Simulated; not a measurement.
# MgO and its competing phases

Theory: DFT PBE, scalar-relativistic, plane waves, PAW. Settings: cutoff 420 eV, Γ-centred meshes spaced at most about 0.3 Å⁻¹ (2π included), Gaussian smearing. No spin polarisation.

Formation energies are uncorrected and refer to the elements' standard structures at the same level (O₂ as a molecule).

Temperature and zero-point effects are left out.

The competitors are the elements and 2 reference phases of this chemical system (from databases or known types: MgO, MgO2), relaxed at the same level; other known phases may be missing.

The candidate was reached from: a relaxed cell, shaken at random and relaxed again.

```
Mg O
1.0
     2.95798    0.00000    0.00000
    -1.47899    2.56168    0.00000
     0.00000    0.00000    5.15619
Mg O
2 2
Direct
  0.00000 0.00000 0.00000
  0.00000 0.00000 0.50000
  0.33333 0.66667 0.75000
  0.66667 0.33333 0.25000
```

Question: Is it stable, and against what?

Answer: Not the lowest form: another structure of the same formula lies lower. Its formation energy is -2.536 eV/atom. The lowest competing phase at this composition is this:

```json
{"phase": "MgO", "space group": "Fm-3m (No. 225)", "source": "Materials Project", "share of atoms": "1.0000", "ΔE_f (eV/atom)": "-2.685"}
```

The candidate lies 149 meV/atom above this phase. The candidate matches no cell in the subsets of the Crystallography Open Database and the Materials Project at hand. It is metastable at best. Whether it is a true minimum wasn't tested by phonons. It has the nickel arsenide type.
